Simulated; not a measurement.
The computed numbers are results of PBEsol, scalar-relativistic (no spin polarisation) in a plane-wave PAW code at 600 eV, Γ-centred 8×8×4 mesh, 0.05 eV Gaussian smearing; PAW files: the program's generated set soft_2.

The calculation on X2Sb, where X is one element, gave:

| Item | Value |
| --- | --- |
| Space group | P-3m1 (No. 164) |
| Conventional cell | a = 5.056 Å, b = 5.056 Å, c = 8.455 Å, α = 90.00°, β = 90.00°, γ = 120.00° |
| Volume | 62.40 Å³/atom |
| Band gap | zero (metallic) |
| Density of states at the Fermi level | 0.69 states/(eV·atom) |
| Formation energy from the elements (0 K, uncorrected) | -0.62 eV/atom |

Sites: X on 2d, Sb on 1a.

Which element is X?
A. Fr
B. Ra
C. Ac
D. Th

B. X is Ra, so the compound is Ra2Sb.

The start was a prototype's sites filled with these elements, not a measured cell.

Spin–orbit coupling, which matters for such heavy elements, is left out. The cell is a metal with an odd number of electrons, and spin polarisation wasn't tried.

Timing: the PBEsol single point behind this (3 atoms in its input) took 50 s of wall time on 4 threads (processor not recorded). The command was `dft run input.yaml --threads 4 --pin off --max-ram 4096MiB --backend cpu --events-out ev --progress --plain --runs-dir out`. The program was a development build.
